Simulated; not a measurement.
# PmIn3: computed property card

PmIn₃:
```yaml
crystal:
  lattice:
    - [4.69505, 0.00000, 0.00000]
    - [0.00000, 4.69505, 0.00000]
    - [0.00000, 0.00000, 4.69505]
  atoms:
    - { symbol: Pm, position: [0.00000, 0.00000, 0.00000] }
    - { symbol: In, position: [0.00000, 0.50000, 0.50000] }
    - { symbol: In, position: [0.50000, 0.00000, 0.50000] }
    - { symbol: In, position: [0.50000, 0.50000, 0.00000] }
```

Space group Pm-3m (No. 221), Cu3Au type; conventional cell a = 4.695 Å, b = 4.695 Å, c = 4.695 Å, α = 90.00°, β = 90.00°, γ = 90.00°.

Method: r²SCAN in a plane-wave PAW code. The cell and atoms are relaxed at this level. Other levels are named where they apply.

### Cell and energy

* **Volume per atom**: 25.87 Å³
* **Density**: 7.85 g/cm³

### Electronic structure

Electronic character: metallic (no gap)
Density of states at the Fermi level: 0.70 states/eV per atom (mean over ±0.08 eV)

### Magnetism

- Magnetic order: ferromagnetic (the run started spin-polarised and ended in this order)
- Net moment: 1.12 μB per atom

The workflow started from a Materials Project entry (that database holds measured and hypothetical structures alike); the Crystallography Open Database copy checked does not list it. With Pm and In taken as one species the cell has the higher symmetry Fm-3m, as in every ordered Cu3Au-type compound; this is no sign of site mixing. Whether it is the stable phase at ambient conditions was not checked. The cell keeps a stress of up to 0.2 GPa. Symmetry was held in the r²SCAN relaxation; whether a distortion lowers the energy is not shown. Spin order of the final state: ferromagnetic, the only order run, not a proven ground state. The cell computed holds one magnetic atom, so no antiferromagnetic order was within reach. Caveat: open 4f shells can settle in a state that is not the lowest. Other orbital occupations within this spin state were not tried. No Hubbard U is applied. Spin–orbit coupling is left out wherever it is not named.

Potentials: the later of the program's two PAW sets.
